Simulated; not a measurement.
V3Ge:
```
CELL_PARAMETERS angstrom
      4.73531     0.00000     0.00000
      0.00000     4.73531     0.00000
      0.00000     0.00000     4.73531
ATOMIC_POSITIONS crystal
  V  0.50000 0.25000 0.00000
  V  0.50000 0.75000 0.00000
  V  0.25000 0.00000 0.50000
  V  0.75000 0.00000 0.50000
  V  0.00000 0.50000 0.25000
  V  0.00000 0.50000 0.75000
  Ge 0.50000 0.50000 0.50000
  Ge 0.00000 0.00000 0.00000
```
The run started spin-polarised and ended ferromagnetic.

Relaxed with r²SCAN.

Question: Which orbitals make up the states near the Fermi level at the r²SCAN level (PAW)?

Answer: Within 0.5 eV of the Fermi level: V 3d 88 %. Projections are on Löwdin-orthogonalised atomic valence shells; empty p or d shells of many metals are not among them.

Question: Tabulate the density of states.

Answer: States/eV per cell of 8 atoms, in 0.25 eV bins, energy from the Fermi level.

```
E (eV)  total   V 3d  Ge 4p  V 4s
------  -----  -----  -----  ----
-7.85    0.00   0.00   0.00  0.00
-7.60    0.00   0.00   0.00  0.00
-7.35    0.00   0.00   0.00  0.00
-7.10    0.00   0.00   0.00  0.00
-6.85    0.00   0.00   0.00  0.00
-6.60    0.00   0.00   0.00  0.00
-6.35    0.00   0.00   0.00  0.00
-6.10    0.00   0.00   0.00  0.00
-5.85    0.22   0.04   0.11  0.07
-5.60    1.28   0.21   0.62  0.38
-5.35    3.37   0.64   1.61  0.90
-5.10    5.21   1.20   2.42  1.22
-4.85    2.99   0.84   1.32  0.60
-4.60    1.55   0.49   0.69  0.26
-4.35    1.76   0.53   0.83  0.31
-4.10    2.81   0.90   1.37  0.43
-3.85    5.89   2.36   2.72  0.65
-3.60    4.86   2.14   2.12  0.48
-3.35    4.27   2.14   1.77  0.27
-3.10    6.64   3.26   3.03  0.20
-2.85    4.22   2.06   1.96  0.10
-2.60    3.59   2.16   1.23  0.13
-2.35    3.32   2.68   0.23  0.33
-2.10    6.53   5.36   0.43  0.48
-1.85   12.51  10.47   0.73  0.66
-1.60    9.91   8.78   0.47  0.35
-1.35    7.75   6.95   0.32  0.28
-1.10    7.31   6.59   0.21  0.30
-0.85    5.63   4.99   0.18  0.23
-0.60   10.72   9.35   0.50  0.26
-0.35   12.30  10.67   0.62  0.38
-0.10   12.61  11.03   0.52  0.46
0.15     6.65   6.09   0.14  0.16
0.40     2.62   2.48   0.04  0.02
0.65     3.69   3.47   0.09  0.02
0.90     4.94   4.63   0.13  0.02
1.15     5.64   5.30   0.15  0.04
1.40     5.86   5.48   0.14  0.08
1.65     6.51   6.07   0.15  0.10
1.90     9.18   8.64   0.22  0.11
2.15    13.29  12.60   0.31  0.13
2.40    15.85  14.87   0.43  0.23
2.65    12.51  11.39   0.38  0.33
```

Space group Pm-3n (A15 (Cr3Si type)). The workflow started from a Materials Project entry (that database holds measured and hypothetical structures alike); the Crystallography Open Database files this formula in space group No. 223, but the cells were not matched. Whether it is the stable phase at ambient conditions was not checked. The cell was relaxed with r²SCAN under the symmetry of its start; whether a distortion lowers the energy is not shown. The final state is ferromagnetic, the only order run, not a proven ground state. Its moment is small and depends on the k-mesh: 0.90 μB per cell on the 9×9×9 mesh of this run, 1.42 μB on 7×7×7. Real V3Ge is a superconductor with no magnetic order. Other orbital occupations within this spin state were not tried. Spin–orbit coupling is left out wherever it is not named.

Potentials: the later of the program's two PAW sets.
